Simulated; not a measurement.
Molecular dynamics: Ta₄GeS₈

Launch command:

```bash
dft run input.yaml --threads 2 --pin off --max-ram 2560MiB --backend cpu --events-out ev --progress --plain --runs-dir out
```

input.yaml:

```yaml
crystal:
  lattice:
    - [0.0, 5.069507, 5.069507]
    - [5.069507, 0.0, 5.069507]
    - [5.069507, 5.069507, 0.0]
  atoms:
    - { symbol: Ge, position: [0.0, 0.0, 0.0] }
    - { symbol: Ta, position: [0.60537, 0.60537, 0.60537] }
    - { symbol: Ta, position: [0.18389, 0.60537, 0.60537] }
    - { symbol: Ta, position: [0.60537, 0.60537, 0.18389] }
    - { symbol: Ta, position: [0.60537, 0.18389, 0.60537] }
    - { symbol: S, position: [0.3666, 0.3666, 0.3666] }
    - { symbol: S, position: [0.9002, 0.3666, 0.3666] }
    - { symbol: S, position: [0.3666, 0.3666, 0.9002] }
    - { symbol: S, position: [0.3666, 0.9002, 0.3666] }
    - { symbol: S, position: [0.8675, 0.8675, 0.8675] }
    - { symbol: S, position: [0.3975, 0.8675, 0.8675] }
    - { symbol: S, position: [0.8675, 0.8675, 0.3975] }
    - { symbol: S, position: [0.8675, 0.3975, 0.8675] }
kpoints:
  mp_grid: { grid: [3, 3, 3] }
magnetization:
  spin_polarized: false
scf:
  occupations: { method: methfessel_paxton, width: 5.0 }
  max_iter: 60
hamiltonian:
  pseudopotentials: { kind: paw }
  xc: pbe
basis:
  ecutwfc: 420
md:
  timestep: 0.5
  n_steps: 8
  ensemble: nvt_nose_hoover
  temperature: 300.0
  initial_velocities: maxwell_boltzmann
  seed: 621813
```

Origin of the cell: a known structure type with other elements, at an estimated volume, so it need not be a known compound.

Output (shortened):

```
Warning: md: disabling space-group detection — thermal motion breaks the input geometry's symmetry, so no spatial operation reduces the k-mesh or symmetrises the density; time reversal is kep […]
band count auto-derived: 161 (N_el = 114.0; filled up to band 57; 70 by the electrons, moments and atoms)
Pseudopotentials: kind: paw
Pseudopotential: Ge, paw, valence charge 14, recommended cutoff 420 eV (normal), Ge.paw
Pseudopotential: Ta, paw, valence charge 13, recommended cutoff 420 eV (normal), Ta.paw
Pseudopotential: S, paw, valence charge 6, recommended cutoff 420 eV (normal), S.paw
Functional definition: PBE
  exchange = pbe_x(kappa = kappa, mu = beta*pi^2/3)
  correlation = pbe_c(beta = beta)
Crystal: 13 atoms, lattice volume = 260.572 Å³
Basis set: ecut = 420 eV, 5029 PW (Γ), exchange–correlation on 96×96×96 points (8 copies of the dense FFT grid, shifted against one another)
Bands: 161, of which v1, the nominal top of the filled ones, is band 57 counted from 1 (56 counted from 0)
[… 8 lines left out …]
Initial density: superposition of atomic densities (neutral atoms: chi_scale 0, normalization atom), corrected by the library's trained network
Functional: x = pbe(κ = 0.804, μ = 0.219515), c = pbe(β = 0.066725)
SCF iter   1: F=—  HF=-51247.485000 eV  Δρ=1.39e-2  dr2=1.03e0
SCF iter   2: F=—  HF=-51247.254359 eV  S|Δr|=    0.00e0  Δρ=4.08e-3  dr2=3.79e-2
SCF iter   3: F=—  HF=-51247.252833 eV  S|Δr|=    0.00e0  Δρ=1.42e-3  dr2=1.05e-2
SCF iter   4: F=—  HF=-51247.249952 eV  S|Δr|=    0.00e0  Δρ=4.09e-4  dr2=1.01e-3
SCF iter   5: F=—  HF=-51247.249822 eV  S|Δr|=    0.00e0  Δρ=9.21e-5  dr2=3.95e-5
SCF iter   6: F=—  HF=-51247.249740 eV  S|Δr|=    0.00e0  Δρ=2.57e-5  dr2=2.59e-6
SCF iter   7: F=-51247.249740 eV  HF=-51247.249740 eV  S|Δr|=    0.00e0  Δρ=5.10e-6  dr2=4.06e-8
md step     0: t =     0.00 fs  T =   300.0 K  F+E_penalty+E_count = -51247.249740 eV  E_kin = 0.465336 eV  conserved = -51246.784404 eV  (7 SCF iters)
md step     1: t =     0.50 fs  T =   299.3 K  F+E_penalty+E_count = -51247.248601 eV  E_kin = 0.464197 eV  conserved = -51246.784404 eV  (4 SCF iters)
md step     2: t =     1.00 fs  T =   298.6 K  F+E_penalty+E_count = -51247.247609 eV  E_kin = 0.463206 eV  conserved = -51246.784403 eV  (4 SCF iters)
md step     3: t =     1.50 fs  T =   298.1 K  F+E_penalty+E_count = -51247.246766 eV  E_kin = 0.462363 eV  conserved = -51246.784403 eV  (4 SCF iters)
md step     4: t =     2.00 fs  T =   297.6 K  F+E_penalty+E_count = -51247.246072 eV  E_kin = 0.461670 eV  conserved = -51246.784402 eV  (4 SCF iters)
md step     5: t =     2.50 fs  T =   297.3 K  F+E_penalty+E_count = -51247.245528 eV  E_kin = 0.461127 eV  conserved = -51246.784402 eV  (4 SCF iters)
md step     6: t =     3.00 fs  T =   297.0 K  F+E_penalty+E_count = -51247.245134 eV  E_kin = 0.460735 eV  conserved = -51246.784401 eV  (4 SCF iters)
md step     7: t =     3.50 fs  T =   296.9 K  F+E_penalty+E_count = -51247.244891 eV  E_kin = 0.460493 eV  conserved = -51246.784401 eV  (4 SCF iters)
md step     8: t =     4.00 fs  T =   296.8 K  F+E_penalty+E_count = -51247.244799 eV  E_kin = 0.460403 eV  conserved = -51246.784401 eV  (4 SCF iters)
SCF 9 converged in 4 iterations: F = -51247.244799 eV  dr2 = 3.44e-8
SCF converged after 4 iterations
Stability not checked: this state was not tested for a lower state beside it, because cold or Methfessel-Paxton smearing, or corrected tetrahedra, fill the levels in a way that the test cannot read (fill_not_monotonic; […]
Free energy (F): -51247.244799 eV
[… 28 lines left out …]
  atom   7  S      0.083315    -0.270957    -0.109816
  atom   8  S      0.061493     0.086509    -0.050198
  atom   9  S     -0.267615     0.133171    -0.173662
  atom  10  S     -0.645874    -0.652693    -0.765756
  atom  11  S     -0.648548     0.773856     0.675844
  atom  12  S      0.650658     0.702145    -0.691628
  atom  13  S      0.762816    -0.666014     0.738059
  max |Σ_I F_I| component: 1.46e-4 eV/Å
--- MD trajectory: 8 steps, t = 0.0 → 4.0 fs ---
  final state: T = 296.8 K   F+E_penalty+E_count = -51247.244799 eV   E_kin = 0.460403 eV
  conserved energy: peak-to-peak 3.515e-6 eV (2.704e-7 eV/atom) over 4.0 fs
```

The run converged.

The input was spoiled on purpose: a smearing of electronvolts.

The run took 2.9 min on 2 threads of Intel(R) Xeon(R) Platinum 8488C (Sapphire Rapids), on a shared host, peak memory 1.1 GiB, from the program's own first density.
